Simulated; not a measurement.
GaAs (zinc blende, space group No. 216) under volume change, the unnamed program at the HSE06 level (PAW), scaled uniformly.

```csv
V (Å³/atom),E − E(relaxed) (meV/atom),P (GPa),gap on the k-mesh (eV)
20.872,49.9,8.45,1.90
21.560,20.9,5.14,1.82
22.248,?,?,?
22.936,0.0,-0.01,1.29
23.625,?,?,?
24.313,16.8,-3.70,0.81
25.001,35.8,-5.13,0.58
```

Question: Some entries are withheld; supply them.

Answer: 
- 23.625, E − E(relaxed) (meV/atom): 4.4
- 23.625, P (GPa): -2.01
- 23.625, gap on the k-mesh (eV): 1.04
- 22.248, E − E(relaxed) (meV/atom): 4.9
- 22.248, P (GPa): 2.35
- 22.248, gap on the k-mesh (eV): 1.55

Question: What does a third-order Birch–Murnaghan fit give for V₀, B₀ and B′?

Answer: V₀ = 22.93 Å³/atom, B₀ = 72.4 GPa, B′ = 4.5.

Space group F-43m (zinc blende). Symmetry was held in the HSE06 relaxation. Scalar-relativistic: spin–orbit coupling is off unless named, which matters more the heavier the elements.

Potentials: the later of the program's two PAW sets.
